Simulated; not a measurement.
**Ru at a changed volume — electric field gradients**

The cell is a structure deposited in the COD, relaxed with PBE at fixed cell and then changed (volume scaled by 0.96, ions relaxed).

```
CELL_PARAMETERS angstrom
2.66923 0.00000 0.00000
-1.33462 2.31162 0.00000
0.00000 0.00000 4.22403
ATOMIC_POSITIONS crystal
Ru 0.33333 0.66667 0.25000
Ru 0.66667 0.33333 0.75000
```

Atoms are numbered from 1 in the order listed; like atoms form one site, named after its first atom.

All values are calculated (DFT, PBE, plane waves and PAW, scalar-relativistic, 420 eV cutoff, Γ-centred 20×20×11 k-points, Fermi–Dirac smearing 0.05 eV), not measured.

Conventions: |V_zz| ≥ |V_yy| ≥ |V_xx|, η = (V_xx − V_yy)/V_zz, C_Q = eQV_zz/h.

101Ru: I = 5/2, Q = 457.0 mb. Q values from Pyykkö, Mol. Phys. 116, 1328 (2018).

| site | atoms (order as listed) | first shell | V_zz (10²¹ V/m²) | η | C_Q (MHz) |
| --- | --- | --- | --- | --- | --- |
| Ru | 1, 2 | 12 Ru at 2.61–2.67 Å | -1.29 | 0.00 | -14.2 |

An axis of threefold or higher order runs through Ru, so V_zz lies along it and η is zero.

With no gap above 0.1 eV, as in a metal, the gradients can converge slowly in k. Without spin–orbit coupling (the program notes it for Ru) the gradients can shift by some per cent, and by up to a factor of two, as the program warns. With these PAW files V_zz is typically within 2 to 3 % of all-electron values, but misses above 10 % occur on Ru. At this changed cell the PBE pressure is 20 GPa.

The relaxation (1 step) took 4.8 s of wall time (4.8 s of CPU time) and 0.52 GiB at its peak, on 1 thread of Intel Xeon 6975P-C (Granite Rapids) (x86_64; 16 cores open to the job, memory cap 3.0 GiB, no GPU), a shared host with a load of 0.1 a core.
